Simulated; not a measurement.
This cell of SrSnO3 (cubic perovskite) is off equilibrium:

```xyz
5
Lattice="4.0600 0.0000 0.0000 0.0000 4.0600 0.0000 0.0000 0.0000 4.0600" Properties=species:S:1:pos:R:3 pbc="T T T"
Sr     2.0300     2.0300     2.0300
Sn     0.0000     0.0000     0.0000
O      1.9140    -0.1160     0.0000
O      0.0000     2.0300     0.0000
O      0.0000     0.0000     2.0300
```

Calculation: r2SCAN (plane waves to 500 eV, PAW, scalar-relativistic). k mesh 7×7×7 (Γ-centred), Fermi-Dirac smearing 0.05 eV. The energy includes the smearing's −TS. Compression counts positive. SrSnO3 was relaxed with its symmetry unable to fall. This is one of several known forms of SrSnO3; the measured ambient cells at hand have space group No. 62.

Task: Predict the force on every atom, in eV/Å.

Result: 
| atom | Fx | Fy | Fz |
|---|---|---|---|
| Sr1 | -0.096 | 0.094 | 0.000 |
| Sn2 | -2.263 | 0.015 | 0.000 |
| O3 | 3.186 | 0.250 | 0.000 |
| O4 | -0.420 | -0.427 | 0.000 |
| O5 | -0.407 | 0.068 | 0.000 |

Task: What is the stress tensor (GPa)?

Result: 
```
    3.8     -0.3      0.0
   -0.3      0.5      0.0
    0.0      0.0      0.4
```
The pressure, a third of the trace, is 1.6 GPa.

Task: In it atom 3 sits (-0.116, -0.116, 0.000) Å away from its relaxed site. What is its energy relative to the relaxed cell?

Result: 197 meV/cell.

(For displaced atoms, the force is minus the slope of the energy, and its curvature is a force constant, which sets phonon frequencies.)
